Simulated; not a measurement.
Formation energies at 0 K from PBEsol (plane waves, PAW), against the elements in the same set-up, with no fitted corrections:

```csv
phase,ΔH_f (eV/atom)
"Al3Ru2, I4/mmm (Al on 2a, Al on 4e, Ru on 4e)",-0.673
"AlRu, CsCl type",-0.625
```

Is Al2Ru, Fddd (Al on 16f, Ru on 8b) stable against these phases and the elements? Estimate its formation energy too.

Its ΔH_f is -0.686 eV/atom. The lowest competing mixture is 0.83 Al3Ru2 + 0.17 Al (fractions of atoms) at -0.560 eV/atom, so it lies 126 meV/atom below it and is stable within this set. The known Al-richer compounds Al6Ru and Al13Ru4 are not in this set. They would compete with Al2Ru in place of pure Al, so the margin against all known phases is probably much smaller, and stability against them was not tested.

Standing as an ambient phase not checked: Al2Ru, Fddd (Al on 16f, Ru on 8b); Al3Ru2, I4/mmm (Al on 2a, Al on 4e, Ru on 4e). All cells were relaxed under the symmetry of their starts (and spin orders); stability against distortions was not tested throughout. Rows with no word on spin ran without spin polarisation. Spin–orbit coupling is left out wherever it is not named.

Potentials: the later of the program's two PAW sets.

Formation energies count from the lowest solids of the elements computed at the same level, not from gases.
